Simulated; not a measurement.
Crystals of one structure type (CdI2 type), relaxed and computed with an electronic-structure code at the PBE level (PAW).

```json
[
 {"crystal": "TiS2", "a (Å)": "3.416", "V (Å³/atom)": "22.18", "gap (eV)": "none", "ΔH_f (eV/atom)": "-1.30"},
 {"crystal": "SnS2", "a (Å)": "3.703", "V (Å³/atom)": "27.65", "gap (eV)": "1.53", "ΔH_f (eV/atom)": "-0.39"},
 {"crystal": "HfS2", "a (Å)": "3.652", "V (Å³/atom)": "26.42", "gap (eV)": "1.25", "ΔH_f (eV/atom)": "-1.58"},
 {"crystal": "PtS2", "a (Å)": "[?]", "V (Å³/atom)": "[?]", "gap (eV)": "[?]", "ΔH_f (eV/atom)": "[?]"},
 {"crystal": "PtSe2", "a (Å)": "3.752", "V (Å³/atom)": "26.32", "gap (eV)": "0.81", "ΔH_f (eV/atom)": "-0.40"}
]
```

Problem. Some entries are withheld; supply them.

Solution. 
- PtS2, a (Å): 3.577
- PtS2, V (Å³/atom): 23.88
- PtS2, gap (eV): 1.46
- PtS2, ΔH_f (eV/atom): -0.38

Relaxed far from the usual cell of the phase: TiS2, CdI2 type; SnS2, CdI2 type; HfS2, CdI2 type; PtS2, CdI2 type; PtSe2, CdI2 type. Weakly bound layers, chains or molecules computed without a dispersion correction, so cells and soft constants are ill determined: TiS2, CdI2 type; SnS2, CdI2 type; HfS2, CdI2 type; PtS2, CdI2 type; PtSe2, CdI2 type. All cells were relaxed under the symmetry of their starts (and spin orders); stability against distortions was not tested throughout. Rows with no word on spin ran without spin polarisation. Spin–orbit coupling is left out wherever it is not named.

Potentials: the earlier of the program's two PAW sets.

Formation energies count from the lowest solids of the elements computed at the same level, not from gases.
